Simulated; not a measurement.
The slice is one period of a {100} plane through atoms; its size isn't given.

Level of theory: r2SCAN (plane waves to 500 eV, PAW, scalar-relativistic). These are valence fields of a PAW run, semicore shells included where kept as valence: close to a nucleus they are smooth pseudo fields.

```
|@@@@%#*+=--:.       .:--=+*#%@@@|
|@@@%%#*+=-::.       .::-=+*#%%@@|
|@@%%#**+=-::..     ..::-=+**#%%@|
|%%%##*+==-::...   ...::-==+*##%%|
|###**++=--::.........::--=++**##|
|****++=--:::::::::::::::--=++***|
|++++==---:::---===---:::---==+++|
|=====---:---==+++++==---:---====|
|------::--==++*****++==--::-----|
|--::::::-==+**#####**+==-::::::-|
|::::::::-=+*##%%%%%##*+=-:::::::|
|......:-=+*##%%%@%%%##*+=-:.....|
|   ...:-=+*#%%@@@@@%%#*+=-:...  |
|    ..:-+*#%%@@@@@@@%%#*+-:..   |
|     .:=+*#%%@@@@@@@%%#*+=:.    |
|     .:=+*#%@@@@@@@@@%#*+=:.    |
|     .:=+*#%%@@@@@@@%%#*+=:.    |
|    ..:-+*#%%@@@@@@@%%#*+-:..   |
|   ...:-=+*#%%@@@@@%%#*+=-:...  |
|......:-=+*##%%%@%%%##*+=-:.....|
|::::::::-=+*##%%%%%##*+=-:::::::|
|--::::::-==+**#####**+==-::::::-|
|------::--==++*****++==--::-----|
|=====---:---==+++++==---:---====|
|++++==---:::---===---:::---==+++|
|****++=--:::::::::::::::--=++***|
|###**++=--::.........::--=++**##|
|%%%##*+==-::...   ...::-==+*##%%|
|@@%%#**+=-::..     ..::-=+**#%%@|
|@@@%%#*+=-::.       .::-=+*#%%@@|
|@@@@%#*+=--:.       .:--=+*#%@@@|
|@@@@%#*+=--:.       .:--=+*#%@@@|
```
Scale: ten equal steps from -1.20 (start of ' ') to 0.88 (end of '@'), in the order ' .:-=+*#%@'. Values: log₁₀ of the valence density in e/Å³. The map has 32 points along u (one character each, u = 0 at the left) and 32 along v (v = 0 in the bottom row). The scale is logarithmic, as a density can span decades between atoms and voids.

```
|xxxxx@@@%%*=:.     .:=*%%@@@xxxx|
|xxxxx@@@%#+-:       :-+#%@@@xxxx|
|xxxx@@@@%*=:.       .:=*%@@@@xxx|
|xxx@@@@%#+:.         .:+#%@@@@xx|
|@@@@@@%#+:.           .:+#%@@@@@|
|@@@@@%#+-.    .:::.    .-+#%@@@@|
|@@@@%#+-.   .-=+++=-.   .-+#%@@@|
|%%%%#+-.  .:=*##%##*=:.  .-+#%%%|
|%%#*+:.  .:+#%@@@@@%#+:.  .:+*#%|
|***=:.  .:+#@@@@@@@@@#+:.  .:=**|
|+=-:.   :+#@@@@@@@@@@@#+:   .:-=|
|-:..   .=#@@@@xxxxx@@@@#=.   ..:|
|..     -*%@@@xxxxxxx@@@%*-     .|
|      .=#@@@xxxxxxxxx@@@#=.     |
|      :+#@@@xxxxxxxxx@@@#+:     |
|      :+%@@@xxxxxxxxx@@@%+:     |
|      :+#@@@xxxxxxxxx@@@#+:     |
|      .=#@@@xxxxxxxxx@@@#=.     |
|..     -*%@@@xxxxxxx@@@%*-     .|
|-:..   .=#@@@@xxxxx@@@@#=.   ..:|
|+=-:.   :+#@@@@@@@@@@@#+:   .:-=|
|***=:.  .:+#@@@@@@@@@#+:.  .:=**|
|%%#*+:.  .:+#%@@@@@%#+:.  .:+*#%|
|%%%%#+-.  .:=*##%##*=:.  .-+#%%%|
|@@@@%#+-.   .-=+++=-.   .-+#%@@@|
|@@@@@%#+-.    .:::.    .-+#%@@@@|
|@@@@@@%#+:.           .:+#%@@@@@|
|xxx@@@@%#+:.         .:+#%@@@@xx|
|xxxx@@@@%*=:.       .:=*%@@@@xxx|
|xxxxx@@@%#+-:       :-+#%@@@xxxx|
|xxxxx@@@%%*=:.     .:=*%%@@@xxxx|
|xxxxx@@@%%*+-.     .-+*%%@@@xxxx|
```
Scale: ten equal steps from 0.03 (start of ' ') to 0.86 (end of '@'), in the order ' .:-=+*#%@'. Values: electron localisation function (ELF). The map has 32 points along u (one character each, u = 0 at the left) and 32 along v (v = 0 in the bottom row). Points within 0.5 Å of a nucleus are blanked (x), as the pseudised field means little there.

Question: Which relaxed crystal do these maps come from?
(A) hypothetical PdGe (rock salt)
(B) CaO (rock salt)
(C) MgO (rock salt)
(D) hypothetical YSi (rock salt)

Answer: B, CaO (rock salt). Atoms on the slice: O at (0.00, 0.00); Ca at (0.50, 0.50)

All were relaxed with their symmetry unable to fall. PdGe is run without spin polarisation. PdGe was placed on the rocksalt prototype; in this space group it isn't among the measured cells at hand, so it is a hypothetical phase, unless it forms under other conditions; the measured ambient cells at hand have space group No. 62. YSi is run without spin polarisation. YSi was placed on the rocksalt prototype; in this space group it isn't among the measured cells at hand, so it is a hypothetical phase, unless it forms under other conditions.
